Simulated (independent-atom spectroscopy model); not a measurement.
Calculated thin-foil intensities (RBEB ionisation, xraylib yields and rates) for an ideal detector. Only a fixed set of main lines is modelled (Kα, Kβ; from Sc Lℓ, Lη, Lα, Lβ1-4,6,15, Lγ1-3; from Gd Mα and Mβ, which are rough), and Siegbahn partners within 80 eV are merged at their weighted mean. Lines under 0.5 % are left out. Conditions: 120 keV beam, spectrum up to 20 keV.

Problem. Which composition gives this spectrum?

```tsv
energy (keV)	relative intensity
0.525	100.0
1.204	2.9
1.245	1.1
1.379	64.5
1.419	27.6
1.490	3.8
2.622	59.9
2.816	4.8
5.177	2.3
5.817	0.68
5.843	56.7
6.438	3.7
6.457	25.0
6.571	5.4
6.617	0.54
6.844	9.5
7.484	4.3
7.784	2.2
11.208	43.1
12.494	6.5
```

In this model the signal per atom, relative to the largest, is 0.517 for the peak at 0.525, 1.00 for the peak at 1.379, 0.929 for the peak at 2.622, 0.879 for the peak at 5.843.

A. Eu₂SeCl₂O₂
B. Eu₂SeCl₃O₄
C. EuSeClO₃
D. Eu₂Se₂Cl₂O₃

Solution. C. Assignments: 0.525 O Kα1,2, 1.204 Se Lℓ, 1.245 Se Lη, 1.379 Se Lα1,2, 1.419 Se Lβ1, 1.490 Se Lβ3,4, 2.622 Cl Kα1,2, 2.816 Cl Kβ1,3, 5.177 Eu Lℓ, 5.817 Eu Lη, 5.843 Eu Lα1,2, 6.438 Eu Lβ4, 6.457 Eu Lβ1, 6.571 Eu Lβ3, 6.617 Eu Lβ6, 6.844 Eu Lβ2,15, 7.484 Eu Lγ1, 7.784 Eu Lγ2,3, 11.208 Se Kα1,2, 12.494 Se Kβ1,3. Intensity over signal per atom gives O 100.0/0.517 ≈ 190, Se 64.5/1.00 ≈ 64, Cl 59.9/0.929 ≈ 64, Eu 56.7/0.879 ≈ 64, in the ratio 3 : 1 : 1 : 1.
